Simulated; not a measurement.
## Calculated with an electronic-structure code: YbCuSi, relaxation

Run with:

```bash
dft run input.yaml --threads 2 --pin off --max-ram 4096MiB --backend cpu --events-out ev --progress --plain --runs-dir out
```

Input:

```yaml
crystal:
  lattice:
    - [2.036833, 3.564059, 0.00941]
    - [-2.052843, 3.573302, 0.007177]
    - [0.003867, 0.016579, 7.124032]
  atoms:
    - { symbol: Yb, position: [0.032465, 0.969471, 0.945633], spin: 1.0 }
    - { symbol: Yb, position: [0.058607, 0.949236, 0.497828], spin: -1.0 }
    - { symbol: Cu, position: [0.205914, 0.384415, 0.286313], spin: 1.0 }
    - { symbol: Cu, position: [0.758103, 0.673292, 0.722386], spin: -1.0 }
    - { symbol: Si, position: [0.44676, 0.289592, 0.769928] }
    - { symbol: Si, position: [0.651782, 0.687667, 0.285948] }
kpoints:
  mp_grid: { grid: [5, 5, 3], shift: [0.5, 0.0, 0.0] }
magnetization:
  spin_polarized: true
scf:
  occupations: { method: gaussian, width: 0.0119 }
  lower_state_search: "off"
hamiltonian:
  pseudopotentials: { kind: paw }
  xc: pbe
basis:
  ecutwfc: 420
  fft_grid_basis: typed
relax:
  max_steps: 40
  cell: { p_target: 0.0 }
  f_tol: 0.03
output:
  forces: true
  stress: true
  eigenvalues: true
  bader: false
  populations: true
  elf: true
  write_potential: true
  volumetric_format: npy
  dos:
    e_range: [-12, 8]
    de: 0.05
    projected: { site_lists: { Cu: [Cu], Si: [Si], Yb: [Yb] } }
checkpoint:
  read: saved_state
```

Origin of the cell: a strained cell with displaced atoms, so it need not be a known compound.

The saved state is a converged single point of the same cell, with its larger moments on Yb1 down, Yb2 down.

Excerpt of the output:

```
Yb: projections on atomic orbitals take those of the free atom [Kr 4d10] 4f14 5s2 5p6 5d0 6s2, of charge +0.00 (hamiltonian.pseudopotentials.projection_atoms); the dataset's partial waves lea […]
Pseudopotentials: kind: paw
Pseudopotential: Yb, paw, valence charge 24, recommended cutoff 420 eV (normal), Yb.paw
Pseudopotential: Cu, paw, valence charge 19, recommended cutoff 420 eV (normal), Cu.paw
Pseudopotential: Si, paw, valence charge 4, recommended cutoff 420 eV (normal), Si.paw
Functional definition: PBE
  exchange = pbe_x(kappa = kappa, mu = beta*pi^2/3)
  correlation = pbe_c(beta = beta)
Crystal: 6 atoms, lattice volume = 103.972 Å³
Basis set: ecut = 420 eV, 2025 PW (Γ), exchange–correlation on 60×60×96 points (8 copies of the dense FFT grid, shifted against one another)
Bands: 59, of which v1, the nominal top of the filled ones, is band 47 counted from 1 (46 counted from 0)
[… 12 lines left out …]
Starting moments: Σ|m| = 4 μB on 4 of 6 sites; this step starts from the density that it was given
Functional: x = pbe(κ = 0.804, μ = 0.219515), c = pbe(β = 0.066725)
SCF iter   1: F=—  HF=-42111.498483 eV  Δρ=5.44e-3  dr2=7.66e-3  dr2_m=2.43e-2  M=-0.233 μB ∫|m|=0.240 μB
SCF iter   2: F=—  HF=-42111.651430 eV  Δρ=7.61e-3  dr2=1.45e-1  dr2_m=1.33e-2  M=-0.228 μB ∫|m|=0.234 μB
SCF iter   3: F=—  HF=-42111.723519 eV  Δρ=4.86e-3  dr2=5.09e-2  dr2_m=6.59e-3  M=-0.238 μB ∫|m|=0.242 μB
SCF iter   4: F=—  HF=-42111.762447 eV  Δρ=3.17e-3  dr2=1.84e-2  dr2_m=3.11e-3  M=-0.227 μB ∫|m|=0.230 μB
SCF iter   5: F=—  HF=-42111.783929 eV  Δρ=1.36e-3  dr2=7.89e-4  dr2_m=1.47e-3  M=-0.235 μB ∫|m|=0.238 μB  defer=153
SCF iter   6: F=—  HF=-42111.794044 eV  Δρ=8.91e-4  dr2=1.33e-4  dr2_m=7.24e-4  M=-0.235 μB ∫|m|=0.237 μB  defer=350
[… 8 lines left out …]
SCF iter  15: F=—  HF=-42111.803770 eV  Δρ=3.50e-5  dr2=4.66e-6  dr2_m=1.62e-8  M=-0.236 μB ∫|m|=0.238 μB  defer=350  recentre
SCF iter  16: F=—  HF=-42111.803770 eV  Δρ=1.09e-5  dr2=5.67e-7  dr2_m=4.58e-10  M=-0.236 μB ∫|m|=0.238 μB  defer=350
SCF iter  17: F=—  HF=-42111.803770 eV  Δρ=7.20e-6  dr2=1.22e-7  dr2_m=3.47e-9  M=-0.236 μB ∫|m|=0.238 μB  defer=350
SCF iter  18: F=—  HF=-42111.803770 eV  Δρ=9.47e-6  dr2=2.42e-7  dr2_m=4.99e-9  M=-0.236 μB ∫|m|=0.238 μB
SCF iter  19: F=—  HF=-42111.803770 eV  Δρ=8.97e-6  dr2=2.99e-7  dr2_m=1.81e-9  M=-0.236 μB ∫|m|=0.238 μB
SCF iter  20: F=-42111.803770 eV  HF=-42111.803770 eV  Δρ=2.15e-6  dr2=1.72e-8  dr2_m=9.31e-11  M=-0.236 μB ∫|m|=0.238 μB
relax step   1: F+E_penalty+E_count = -42111.803770 eV  Δ(F+E_penalty+E_count) = +0.000e0 eV  max|allowed force component| = 4.836e0 eV/Å  Δτ_max = 0.0000 Å  P = +17.804 GPa  Ω = 103.972 Å³ […]
relax step   2: F+E_penalty+E_count = -42113.844211 eV  Δ(F+E_penalty+E_count) = -2.040e0 eV  max|allowed force component| = 2.306e0 eV/Å  Δτ_max = 0.1945 Å  P = +6.105 GPa  Ω = 108.568 Å³  e […]
relax step   3: F+E_penalty+E_count = -42114.612654 eV  Δ(F+E_penalty+E_count) = -7.684e-1 eV  max|allowed force component| = 1.177e0 eV/Å  Δτ_max = 0.1946 Å  P = +2.491 GPa  Ω = 109.290 Å³ […]
relax step   4: F+E_penalty+E_count = -42114.912248 eV  Δ(F+E_penalty+E_count) = -2.996e-1 eV  max|allowed force component| = 2.783e-1 eV/Å  Δτ_max = 0.2000 Å  P = +0.648 GPa  Ω = 110.003 Å³ […]
WARN: the starting moments were not kept: 2 of 4 ended reversed and 2 kept their direction, counting a site from 0.1 of the cell's largest site moment. The largest reversed, site 0 (counted f […]
relax step   5: F+E_penalty+E_count = -42114.939292 eV  Δ(F+E_penalty+E_count) = -2.704e-2 eV  max|allowed force component| = 1.510e-2 eV/Å  Δτ_max = 0.0653 Å  P = -0.164 GPa  Ω = 111.462 Å³ […]
relax step   6: F+E_penalty+E_count = -42114.949924 eV  Δ(F+E_penalty+E_count) = -1.063e-2 eV  max|allowed force component| = 7.216e-2 eV/Å  Δτ_max = 0.0163 Å  P = -0.336 GPa  Ω = 112.288 Å³ […]
relax step   7: F+E_penalty+E_count = -42114.952572 eV  Δ(F+E_penalty+E_count) = -2.648e-3 eV  max|allowed force component| = 1.375e-1 eV/Å  Δτ_max = 0.0225 Å  P = -0.396 GPa  Ω = 114.040 Å³ […]
relax step   8: F+E_penalty+E_count = -42114.964238 eV  Δ(F+E_penalty+E_count) = -1.167e-2 eV  max|allowed force component| = 4.307e-2 eV/Å  Δτ_max = 0.0276 Å  P = -0.054 GPa  Ω = 112.806 Å³ […]
relax step   9: F+E_penalty+E_count = -42114.965722 eV  Δ(F+E_penalty+E_count) = -1.484e-3 eV  max|allowed force component| = 7.125e-3 eV/Å  Δτ_max = 0.0098 Å  P = +0.034 GPa  Ω = 112.978 Å³ […]
relax step  10: F+E_penalty+E_count = -42114.965857 eV  Δ(F+E_penalty+E_count) = -1.352e-4 eV  max|allowed force component| = 2.488e-3 eV/Å  Δτ_max = 0.0010 Å  P = -0.003 GPa  Ω = 112.947 Å³ […]
relax step  11: F+E_penalty+E_count = -42114.965870 eV  Δ(F+E_penalty+E_count) = -1.311e-5 eV  max|allowed force component| = 5.347e-4 eV/Å  Δτ_max = 0.0005 Å  P = -0.006 GPa  Ω = 112.958 Å³ […]
relax step  12: F+E_penalty+E_count = -42114.970687 eV  Δ(F+E_penalty+E_count) = -4.817e-3 eV  max|allowed force component| = 5.482e-4 eV/Å  Δτ_max = 0.0000 Å  P = +0.070 GPa  Ω = 112.958 Å³  stress off target by 1.81e-1 GPa […]
relax step  13: F+E_penalty+E_count = -42114.970815 eV  Δ(F+E_penalty+E_count) = -1.278e-4 eV  max|allowed force component| = 7.419e-4 eV/Å  Δτ_max = 0.0004 Å  P = +0.022 GPa  Ω = 113.106 Å³ […]
relax step  14: F+E_penalty+E_count = -42114.970847 eV  Δ(F+E_penalty+E_count) = -3.179e-5 eV  max|allowed force component| = 7.411e-4 eV/Å  Δτ_max = 0.0000 Å  P = +0.022 GPa  Ω = 113.106 Å³  stress off target by 3.33e-2 GPa […]
the starting moments were not kept: 2 of 4 ended reversed and 2 kept their direction, counting a site from 0.1 of the cell's largest site moment. The largest reversed, site 0 (counted from 0, […]
SCF 14 converged in 7 iterations: F = -42114.970847 eV  dr2 = 3.71e-11
basis re-selected at this cell: Δ(F+E_penalty+E_count) = -3.179e-5 eV, ΔP = -0.000 GPa vs the last step (what re-selecting the basis moved, of the pressure what is left beyond the Pulay corre […]
SCF converged after 7 iterations
Magnetization: -0.4319 μB (46.7841 up, 47.2159 down)
Absolute magnetization: 0.4553 μB (∫|ρ↑−ρ↓|, with the PAW one-centre terms)
Spin contamination: 0.0030 ħ² per cell (⟨S²⟩ above its minimum at these occupations)
Per-site moments (μB) at R_I (Å): [(-0.132806, 1.259857), (-0.132806, 1.259870), (-0.018174, 0.974340), (-0.018174, 0.974336), (-0.021392, 0.974336), (-0.021392, 0.974340)]
Free energy (F): -42114.970847 eV
Harris-Foulkes:  -42114.970847 eV  (|F-HF|=2.18e-11)
Internal energy: -42114.970469 eV  (E = F + TS)
E sigma→0 (E₀):  -42114.970658 eV
Entropy (-TS):   -0.000378 eV (-0.063 meV/atom)
Fermi energy:    12.418406 eV
--- Per-component energies (eV) ---
  E_band       = -738.004188
  E_kinetic    = 1400.761177
  E_local      = -22108.830716  (includes V_loc(G=0)·N_el)
  E_nonlocal   = 1896.619571
  E_hartree    = 9726.612725
  E_xc         = -623.488256
  E_vxc        = -741.079460  (∫ρ·V_xc dr)
  E_paw        = -19037.422206  (= ΣΔE_a)
  E_vpaw       = -638.701334  (= ΣTr[D̂ρ^β])
  E_aug_tail   = 0.000544  (compensation charges beyond the density's cutoff)
  E_ewald      = -13369.223309
  E_smearing   = -0.000378  (= −TS)
  Σ components = -42114.970847   (vs F -42114.970847, Δ=0.00e0)
--- Forces (eV/Å), atoms counted from 1 ---
  atom   1  Yb     0.000045     0.000048     0.000168
  atom   2  Yb     0.000001     0.000032     0.000078
  atom   3  Cu     0.000053    -0.000002    -0.000110
  atom   4  Cu     0.000023    -0.000023    -0.000194
  atom   5  Si    -0.000741    -0.000504     0.000006
  atom   6  Si     0.000619     0.000449     0.000051
  max |Σ_I F_I| component: 1.98e-7 eV/Å
--- Stress (GPa, compression-positive) ---
        0.012345      -0.007295      -0.000136
       -0.007295       0.019479       0.000216
       -0.000136       0.000216       0.033285
  P = ⅓ Tr σ = 0.0217 GPa (0.217 kbar)
--- Relaxed structure (12 steps of the walk, 12 accepted, 2 SCFs on fresh bases) ---
  F+E_penalty+E_count = -42114.970847 eV   max|allowed force component| = 7.411e-4 eV/Å   (the final SCF, on the basis selected at the relaxed cell)
  cell:  # Å, volume = 113.1060 Å³
    - [2.074920, 3.550854, 0.000412]
    - [-2.037636, 3.529434, 0.000331]
    - [-0.000128, -0.000847, 7.768996]
  atoms:
    - { symbol: Yb, position: [0.025602, 0.992280, 1.001336] }
    - { symbol: Yb, position: [0.025604, 0.992278, 0.501337] }
    - { symbol: Cu, position: [0.357307, 0.326427, 0.251346] }
    - { symbol: Cu, position: [0.693904, 0.658133, 0.751350] }
    - { symbol: Si, position: [0.359511, 0.325331, 0.751334] }
    - { symbol: Si, position: [0.691703, 0.659225, 0.251332] }
--- Löwdin populations: 6 sites ---
  site symbol       q [e]    m [muB]
     0     Yb     24.1497    -0.1411
     1     Yb     24.1496    -0.1411
     2     Cu     18.2802    -0.0126
     3     Cu     18.2802    -0.0126
     4     Si      4.4048    -0.0626
     5     Si      4.4048    -0.0626
  spilling = 0.003518 (of n_electrons = 94.000000)
```

The starting structure.

Space group P1 (No. 1); the run's cell has a = 4.105 Å, b = 4.121 Å, c = 7.124 Å, α = 89.80°, β = 89.74°, γ = 59.62°. Shortest distances: Cu–Si 1.97 Å, Si–Yb 2.43 Å, Cu–Yb 2.58 Å, Yb–Yb 3.19 Å, Cu–Cu 3.49 Å.

The relaxed structure.

Space group Cmcm (No. 63); the run's cell has a = 4.113 Å, b = 4.075 Å, c = 7.769 Å, α = 90.00°, β = 90.00°, γ = 60.30°. Shortest distances: Cu–Si 2.36 Å, Cu–Yb 3.05 Å, Si–Yb 3.06 Å.

| Item | Value |
| --- | --- |
| Free energy lowered by | 527.8 meV/atom |
| Volume change | 8.78 % |
| Final pressure | 0.02 GPa |
| Relaxation steps listed | 14 |
| Formation energy (elements under the same functional, gases as molecules, uncorrected) | -0.492 eV/atom |
| Total moment | 0.43 μB |


The run took 19 min on 2 threads of Arm Neoverse V1, with other jobs on the host, peak memory 0.65 GiB, from a saved density.
